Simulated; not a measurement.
# LiB8: balancing the decomposition

Level of theory: DFT PBE+D3(BJ), scalar-relativistic, plane waves, PAW. All cells share a 420 eV cutoff and Γ-centred k meshes spaced at most about 0.3 Å⁻¹ (about 0.25 or finer for metals, 2π included). No spin polarisation.

Energies over the elements count from the elements' standard structures at the same level, with no fitted energy shifts.

These are static total energies at zero pressure.

A trial structure of LiB8 (reached from: Li between sheets of the silicene type, stage 1, changed on relaxing; relaxed: space group P6/mmm (No. 191), a = 5.829 Å, c = 1.960 Å) has a formation energy of 0.326 eV/atom. It holds B–B bonds in all directions (shortest 1.82 Å). At its composition the lowest mixture among the elements and 2 reference phases computed alike (others may be missing) consists of these:

| phase | source | ΔE_f (eV/atom) |
| --- | --- | --- |
| B (solid) | element | 0.000 |
| LiB3 (P4/mbm) | Materials Project | -0.240 |

Question: Write the balanced decomposition and find its energy per atom, per formula unit and per mole of formula units.

Answer: Balancing Li and B gives LiB8 → 5 B + LiB3. The left side holds 9 atoms, and the products take 5/9 (B) and 4/9 (LiB3) of them. The mixture therefore lies at 5/9 × (0.000) + 4/9 × (-0.240) = -0.107 eV/atom. The reaction energy is -0.107 − (0.326) = -0.433 eV/atom. Times 9 atoms that is -3.897 eV per LiB8, and times 96.485 it is -376 kJ per mole of LiB8. Decomposition is downhill, so the trial structure is unstable against this mixture.
